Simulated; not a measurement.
Input:

Input:
```yaml
crystal:
  lattice:
    - [0.0, 2.83, 2.83]
    - [2.83, 0.0, 2.83]
    - [2.83, 2.83, 0.0]
  atoms:
    - { symbol: Ge, position: [0.5, 0.5, 0.5] }
    - { symbol: Ge, position: [0.75, 0.75, 0.75] }
kpoints:
  mp_grid: { grid: [7, 7, 7] }
basis: { xc_grid: 2 }
hamiltonian:
  xc: pbesol
  pseudopotentials: { kind: paw }
scf:
  occupations: { method: gaussian, width: 0.05 }
relax:
  f_tol: 0.02
  max_steps: 150
  cell: {}
output: { eigenvalues: true }
```

Output (shortened):

```
Pseudopotential: Ge, paw, valence charge 14
Functional definition: PBEsol
Crystal: 2 atoms, lattice volume = 45.330 Å³
Basis set: ecut = 420 eV, 893 PW (Γ), exchange–correlation on 54×54×54 points (8 copies of the dense FFT grid, shifted against one another)
Bands: 18, of which v1, the nominal top of the filled ones, is band 14 counted from 1 (13 counted from 0)
Symmetry: 48 space group operations
Space group: Fd-3m (ITA 227), of the structure as read, at distance tolerance 3.6e-5 Å
k-points: 20 of 343
SCF iter   1: F=—  HF=-8506.971994 eV  |F-HF|=—  |Δ(HF+E_count)|=         —  Δρ=2.20e-3  dr2=2.61e-3  ethr=1.77e-3  ⟨swp⟩=6.0  Hψ=1722  notcnv=0
preconditioner: auto → none
SCF iter   2: F=—  HF=-8506.970671 eV  |F-HF|=—  |Δ(HF+E_count)|=   1.32e-3  Δρ=1.10e-3  dr2=4.20e-4  ethr=9.33e-6  ⟨swp⟩=2.5  Hψ=720  notcnv=0
SCF iter   3: F=—  HF=-8506.970782 eV  |F-HF|=—  |Δ(HF+E_count)|=   1.10e-4  Δρ=2.47e-4  dr2=2.03e-5  ethr=1.50e-6  ⟨swp⟩=2.0  Hψ=641  notcnv=0
SCF iter   4: F=—  HF=-8506.970775 eV  |F-HF|=—  |Δ(HF+E_count)|=   6.87e-6  Δρ=1.54e-4  dr2=5.75e-6  ethr=7.24e-8  ⟨swp⟩=2.0  Hψ=641  notcnv=0
SCF iter   5: F=—  HF=-8506.970769 eV  |F-HF|=—  |Δ(HF+E_count)|=   5.84e-6  Δρ=3.68e-5  dr2=3.24e-7  ethr=2.05e-8  ⟨swp⟩=2.0  Hψ=641  notcnv=0
SCF iter   6: F=-8506.970769 eV  HF=-8506.970769 eV  |F-HF|=5.18e-9  |Δ(HF+E_count)|=   3.01e-7  Δρ=3.45e-6  dr2=2.38e-9  ethr=3.57e-10  ⟨swp⟩=5.0  Hψ=1624  notcnv=0
SCF 1 converged in 6 iterations: F = -8506.970769 eV  dr2 = 2.38e-9
relax step   1: F+E_penalty+E_count = -8506.97076853 eV  Δ(F+E_penalty+E_count) = +0.000e0 eV  max|allowed force component| = 1.619e-17 eV/Å  Δτ_max = 0.0000 Å  P = +0.591 GPa  Ω = 45.330 Å³  (6 SCF iters, dr2 threshold 1.00e-7 eV, accepted)
Crystal: 2 atoms, lattice volume = 45.649 Å³
iter 1 solved again at ethr=2.49e-7 eV; its pass at ethr=3.10e-3 eV (dr2=6.97e-5 eV) is discarded
SCF iter   1: F=—  HF=-8506.971428 eV  |F-HF|=—  |Δ(HF+E_count)|=         —  Δρ=3.19e-4  dr2=5.31e-5  ethr=2.49e-7  ⟨swp⟩=2.0  Hψ=1965  notcnv=0
preconditioner: auto → none
SCF iter   2: F=—  HF=-8506.971429 eV  |F-HF|=—  |Δ(HF+E_count)|=   1.17e-6  Δρ=1.46e-4  dr2=9.69e-6  ethr=1.90e-7  ⟨swp⟩=1.0  Hψ=360  notcnv=0
SCF iter   3: F=-8506.971431 eV  HF=-8506.971431 eV  |F-HF|=1.59e-7  |Δ(HF+E_count)|=   1.51e-6  Δρ=2.79e-5  dr2=1.15e-7  ethr=7.14e-10  ⟨swp⟩=3.8  Hψ=1673  notcnv=0
SCF 2 converged in 3 iterations: F = -8506.971431 eV  dr2 = 1.15e-7
relax step   2: F+E_penalty+E_count = -8506.97143060 eV  Δ(F+E_penalty+E_count) = -6.621e-4 eV  max|allowed force component| = 4.163e-17 eV/Å  Δτ_max = 0.0000 Å  P = +0.117 GPa  Ω = 45.649 Å³  energy of the carried Pulay correction = -4.647e-5 eV  (3 SCF …
Crystal: 2 atoms, lattice volume = 45.728 Å³
iter 1 solved again at ethr=1.41e-8 eV; its pass at ethr=3.10e-3 eV (dr2=3.94e-6 eV) is discarded
SCF iter   1: F=—  HF=-8506.971444 eV  |F-HF|=—  |Δ(HF+E_count)|=         —  Δρ=8.72e-5  dr2=3.57e-6  ethr=1.41e-8  ⟨swp⟩=2.0  Hψ=1965  notcnv=0
preconditioner: auto → none
SCF iter   2: F=—  HF=-8506.971448 eV  |F-HF|=—  |Δ(HF+E_count)|=   3.85e-6  Δρ=3.88e-5  dr2=6.27e-7  ethr=1.27e-8  ⟨swp⟩=2.0  Hψ=641  notcnv=0
SCF iter   3: F=—  HF=-8506.971448 eV  |F-HF|=—  |Δ(HF+E_count)|=   2.26e-7  Δρ=1.24e-5  dr2=3.49e-8  ethr=2.24e-9  ⟨swp⟩=2.8  Hψ=655  notcnv=0
SCF iter   4: F=-8506.971448 eV  HF=-8506.971448 eV  |F-HF|=1.13e-9  |Δ(HF+E_count)|=   1.26e-8  Δρ=2.40e-6  dr2=1.25e-9  ethr=1.23e-10  ⟨swp⟩=4.0  Hψ=1245  notcnv=0
SCF 3 converged in 4 iterations: F = -8506.971448 eV  dr2 = 1.25e-9
relax step   3: F+E_penalty+E_count = -8506.97144813 eV  Δ(F+E_penalty+E_count) = -1.753e-5 eV  max|allowed force component| = 4.279e-17 eV/Å  Δτ_max = 0.0000 Å  P = -0.001 GPa  Ω = 45.728 Å³  energy of the carried Pulay correction = -5.806e-5 eV  (4 SCF …
Crystal: 2 atoms, lattice volume = 45.728 Å³
iter 1 solved again at ethr=2.25e-7 eV; its pass at ethr=3.10e-3 eV (dr2=6.31e-5 eV) is discarded
SCF iter   1: F=—  HF=-8506.971513 eV  |F-HF|=—  |Δ(HF+E_count)|=         —  Δρ=5.92e-6  dr2=2.99e-9  ethr=2.25e-7  ⟨swp⟩=2.5  Hψ=2507  notcnv=0
preconditioner: auto → none
SCF iter   2: F=—  HF=-8506.971515 eV  |F-HF|=—  |Δ(HF+E_count)|=   1.73e-6  Δρ=4.48e-6  dr2=4.42e-9  ethr=1.07e-11  ⟨swp⟩=3.0  Hψ=871  notcnv=0
SCF iter   3: F=—  HF=-8506.971515 eV  |F-HF|=—  |Δ(HF+E_count)|=   1.27e-9  Δρ=1.48e-6  dr2=2.96e-10  ethr=1.07e-11  ⟨swp⟩=2.0  Hψ=641  notcnv=0
SCF iter   4: F=-8506.971515 eV  HF=-8506.971515 eV  |F-HF|=5.46e-12  |Δ(HF+E_count)|=  5.22e-10  Δρ=1.53e-7  dr2=1.48e-11  ethr=1.00e-12  ⟨swp⟩=4.0  Hψ=1608  notcnv=0
SCF 4 converged in 4 iterations: F = -8506.971515 eV  dr2 = 1.48e-11
relax step   4: F+E_penalty+E_count = -8506.97151451 eV  Δ(F+E_penalty+E_count) = -6.638e-5 eV  max|allowed force component| = 5.667e-17 eV/Å  Δτ_max = 0.0000 Å  P = -0.002 GPa  Ω = 45.728 Å³  stress off target by 1.64e-3 GPa  SCF on the basis re-selected at …
basis re-selected at this cell: Δ(F+E_penalty+E_count) = -6.638e-5 eV, ΔP =  0.000 GPa vs the last step
the relaxation is at rest under the 48 symmetry operations that the run kept from its start: a minimum is not shown …
SCF converged after 4 iterations
Stability not checked: this state was not tested for a lower state beside it, because too few of the mixer's solves of this state at the end of the SCF gave a …
Free energy (F): -8506.971515 eV
Harris-Foulkes:  -8506.971515 eV  (|F-HF|=5.46e-12)
Internal energy: -8506.971285 eV  (E = F + TS)
E sigma→0 (E₀):  -8506.971400 eV
Entropy (-TS):   -0.000230 eV (-0.115 meV/atom)
Fermi energy:    8.331164 eV
--- Per-component energies (eV) ---
  E_band       = -305.431206
  E_kinetic    = 223.039132
  E_local      = -4958.750350  (includes V_loc(G=0)·N_el)
  E_nonlocal   = 840.341103
  E_hartree    = 2173.044312
  E_xc         = -149.880332
  E_vxc        = -129.393662  (∫ρ·V_xc dr)
  E_paw        = -3958.318743  (= ΣΔE_a)
  E_vpaw       = -626.757109  (= ΣTr[D̂ρ^β])
  E_aug_tail   = 0.000817  (compensation charges beyond the density's cutoff)
  E_ewald      = -2678.283097
  E_core_change = 1.835872  (= ΣΔE_core)
  E_smearing   = -0.000230  (= −TS)
  E_closure    =  0.000000  (closes the sum)
  Σ components = -8506.971515   (vs F -8506.971515, Δ=0.00e0)
  [band-id]    e_kinetic+e_local+e_nonlocal+2·e_hartree+e_vxc+e_vpaw+e_augmentation_tail = -305.431445   (vs E_band -305.431206, Δ=-2.39e-4)
--- Forces (eV/Å), atoms counted from 1 ---
  atom   1  Ge     0.00000000     0.00000000     0.00000000
  atom   2  Ge     0.00000000     0.00000000     0.00000000
  max |Σ_I F_I| component: 5.55e-17 eV/Å
--- Stress (GPa, compression-positive) ---
       -0.001643       0.000000       0.000000
        0.000000      -0.001643       0.000000
        0.000000       0.000000      -0.001643
  P = ⅓ Tr σ = -0.0016 GPa (-0.016 kbar)
--- Band table (eV; the first three rows and the last of 20) ---
  k-point 0: bands = ["-16.4792", "-16.4792", "-16.4792", "-16.4438", "-16.4438", "-16.2374", "-16.2374", "-16.2374", "-16.2252", "-16.2252", "-4.4044", "8.2095", "8.3161", "8.3161", "8.3161", "10.8358", "10.8358", "10.8358"]
  k-point 1: bands = ["-16.4887", "-16.4887", "-16.4760", "-16.4302", "-16.4302", "-16.2516", "-16.2516", "-16.2411", "-16.2132", "-16.2132", "-4.1582", "5.5817", "7.9047", "7.9047", "9.2438", "11.3842", "11.3842", "11.9979"]
  k-point 2: bands = ["-16.4988", "-16.4988", "-16.4687", "-16.4121", "-16.4121", "-16.2658", "-16.2658", "-16.2496", "-16.2027", "-16.2027", "-3.4546", "2.9809", "7.3079", "7.3079", "8.7720", "11.9936", "11.9936", "14.4622"]
  k-point 19: bands = ["-16.5287", "-16.5198", "-16.4101", "-16.3642", "-16.3516", "-16.3284", "-16.3257", "-16.2890", "-16.1781", "-16.1700", "-0.9999", "0.0776", "4.0509", "5.1154", "10.8748", "13.1319", "13.6404", "13.7658"]
--- Relaxed structure (3 steps of the walk, 3 accepted, 1 SCFs on fresh bases) ---
  F+E_penalty+E_count = -8506.97151451 eV   max|allowed force component| = 5.667e-17 eV/Å   (the final SCF, on the basis selected at the relaxed cell)
  cell:  # Å, volume = 45.7284 Å³
    - [0.0, 2.8382594264105463, 2.8382594264105463]
    - [2.8382594264105463, 0.0, 2.8382594264105463]
    - [2.8382594264105463, 2.8382594264105463, 0.0]
  atoms:
    - { symbol: Ge, position: [0.5, 0.5, 0.5] }
    - { symbol: Ge, position: [0.7499999999999999, 0.7499999999999999, 0.7499999999999999] }
```

Cost: roughly 3 core-seconds on shared cores.

Symmetry was held in the PBEsol relaxation. Spin–orbit coupling is left out wherever it is not named.

Potentials: the later of the program's two PAW sets.

The program is a plane-wave DFT code.
